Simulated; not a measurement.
Starting cell, HfSi₂ (C49 type, space group Cmcm):

```
HfSi2
1.0
    1.82509    -7.17553     0.00000
    1.82509     7.17553     0.00000
    0.00000     0.00000     3.63517
Si Hf
4 2
Direct
  0.94477   0.05523   0.75000
  0.05523   0.94477   0.25000
  0.24986   0.75014   0.75000
  0.75014   0.24986   0.25000
  0.60475   0.39525   0.75000
  0.39525   0.60475   0.25000
```

In this cell atom 6 (Hf, nearest neighbour Si at 2.672 Å; its periodic images, 3.6 Å or more away, move with it) is moved by s along Cartesian x, unit vector (1.000, 0.000, 0.000); all other atoms and the cell stay fixed.

These are PBEsol (plane waves to 420 eV, PAW, scalar-relativistic) values and carry that method's errors. k mesh 11×11×10 (Γ-centred), Fermi-Dirac smearing 0.05 eV. Energies are smeared free energies. With partly filled bands, energies and forces of such displacements shift with the k mesh and the smearing. HfSi2 is run without spin polarisation. HfSi2 was relaxed with its symmetry unable to fall. Relaxed HfSi2 has the space group of a phase filed in the COD or a table of measured cells, and wasn't matched to it further. Spin-orbit coupling is left out, though Hf is heavy. The PAW data are the program's earlier set. The zero of ΔE is the undisplaced structure. The last digit holds for this mesh only.

| s (Å) | ΔE (meV/cell) |
|---|---|
| -0.800 | withheld |
| -0.640 | 2854.8 |
| -0.480 | 1596.2 |
| -0.320 | 706.8 |
| -0.160 | 175.8 |
| 0.000 | 0.0 |
| 0.160 | 175.8 |
| 0.320 | 706.8 |
| 0.480 | 1596.2 |
| 0.640 | 2854.8 |
| 0.800 | withheld |

**Question.** Fit an even polynomial form (powers 2, 4, 6) to the given rows and predict ΔE at s = 0.800.

**Answer.** Least squares on the 9 given rows: ΔE = (6879)·s² + (204.7)·s⁴ + (41.83)·s⁶, in meV/cell with s in Å; root-mean-square residual 0.23 meV/cell. At 0.800 the fit gives 4497.4 meV/cell; the calculation gives 4462.4 meV/cell, so the extrapolation is off by 35.0 (+0.8 %). The quadratic term alone would give 4402.6 meV/cell.

(For displaced atoms, the force is minus the slope of the energy, and its curvature is a force constant, which sets phonon frequencies.)
